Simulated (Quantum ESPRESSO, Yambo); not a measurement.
Quasiparticle gap of PbS at +1 % isotropic strain

```cif
data_PbS
_chemical_formula_sum 'S1 Pb1'
_space_group_name_H-M_alt 'P 1'
_space_group_IT_number 1
_cell_length_a 4.21390
_cell_length_b 4.21390
_cell_length_c 4.21390
_cell_angle_alpha 59.974
_cell_angle_beta 59.974
_cell_angle_gamma 59.974
loop_
_space_group_symop_operation_xyz
  'x, y, z'
loop_
_atom_site_label
_atom_site_type_symbol
_atom_site_fract_x
_atom_site_fract_y
_atom_site_fract_z
_atom_site_occupancy
S1 S 0.52486 0.52486 0.52486 1
Pb1 Pb 0.01953 0.01953 0.01953 1
```

The PBEsol cell relaxed from Materials Project entry mp-1057015 was given an isotropic strain of +1 % on all lattice vectors, and the atoms were relaxed again.

Starting point: PBE (stringent potentials; Quantum ESPRESSO, PseudoDojo norm-conserving, 88 Ry, no spin-orbit coupling). G0W0 in Yambo: 4×4×4 Γ-centred k mesh, bands 5 to 233 and a 15 Ry block in the screening, 233 bands in G with the Bruneval-Gonze terminator, plasmon pole fitted at 27.2 eV.

| Property | Result |
|---|---|
| PBE gap along the band path | 0.43 eV |
| PBE gap between the mesh's edge points (L → L) | 0.43 eV |
| G0W0 gap between the same points | 0.75 eV |

```
k point  band  E PBE (eV)  E QP (eV)  shift (eV)     Z
-------  ----  ----------  ---------  ----------  ----
Γ          VB       -2.08      -2.85       -0.77  0.77
Γ          CB        5.16       5.21        0.05  0.78
L          VB        0.00      -0.57       -0.57  0.78
L          CB        0.43       0.19       -0.24  0.81
B          VB       -0.98      -1.67       -0.69  0.77
B          CB        2.22       2.15       -0.07  0.80
```

Energies count from the PBE valence-band maximum.

Convergence of the G0W0 settings was not tested.

Spin-orbit coupling is left out; with 6p states at a band edge it can lower the gap by many tenths of an eV, most of a small gap.

This is not the ordinary phase of the substance; no match was found in the copy of COD used, and its stability was not checked.
